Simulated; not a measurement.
CaO (rock salt, Fm-3m) at seven volumes, DFT-PBE with PAW potentials, scaled uniformly. One row is withheld.

```json
[
 {"V (Å³/atom)": "12.824", "P (GPa)": "12.20", "gap on the k-mesh (eV)": "3.62"},
 {"V (Å³/atom)": "13.247", "P (GPa)": "7.46", "gap on the k-mesh (eV)": "3.64"},
 {"V (Å³/atom)": "13.670", "P (GPa)": "3.42", "gap on the k-mesh (eV)": "3.65"},
 {"V (Å³/atom)": "14.093", "P (GPa)": "-0.01", "gap on the k-mesh (eV)": "3.66"},
 {"V (Å³/atom)": "14.516", "P (GPa)": "?", "gap on the k-mesh (eV)": "?"},
 {"V (Å³/atom)": "14.938", "P (GPa)": "-5.42", "gap on the k-mesh (eV)": "3.66"},
 {"V (Å³/atom)": "15.361", "P (GPa)": "-7.54", "gap on the k-mesh (eV)": "3.66"}
]
```

### Question
Fit the shown pressures and predict the withheld one.

### Answer
P = (3/2)B₀(x^(7/2) − x^(5/2))[1 + (3/4)(B′ − 4)(x − 1)] with x = (V₀/V)^(2/3). Least squares on the six rows gives V₀ = 14.092 Å³/atom, B₀ = 105 GPa, B′ = 4.34. At V = 14.516, x = 0.9804 and P = -2.92 GPa. The run itself gave -2.93 GPa.

### Question
Do the same for the gap.

### Answer
A parabola in y = ln(V/V₀) gives E_g = 3.66 + (0.2)y + (-2)y² eV; at y = 0.0296 that is 3.66 eV. The run gave 3.66 eV.

The cell was relaxed with PBE under the symmetry of its start; phonons on a q-mesh show no instability.

Potentials: the later of the program's two PAW sets.
